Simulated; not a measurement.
CaF₂:
```xyz
3
Lattice="3.5766 0.0000 0.0000 -1.7883 3.0974 0.0000 0.0000 0.0000 30.0000" Properties=species:S:1:pos:R:3 pbc="T T F"
F      1.7883     1.0325    14.0573
Ca     0.0000     0.0000    15.0000
F      0.0000     2.0650    15.9427
```
The layer is periodic in x and y and isolated along z.

Relaxed with r²SCAN+D4. 

HSE06 on this cell (PAW) gives a gap of 9.10 eV. What does r²SCAN+D4 give?

8.09 eV.

Cost on shared cores: the r²SCAN+D4 run (SCF on a 12×12×1 mesh, then bands and DOS) roughly 40 core-seconds, the HSE06 run (SCF on 9×9×1, then a few points) very roughly 5 core-minutes; the tasks are unlike.

Space group P-3m1 (1T MX2-type). The layer was typed in or built on a layer type; whether it exists free-standing was not checked. The r²SCAN+D4 relaxation kept the symmetry of its start; whether a distortion lowers the energy is not shown.

Potentials: the later of the program's two PAW sets.

The program is a plane-wave DFT code.
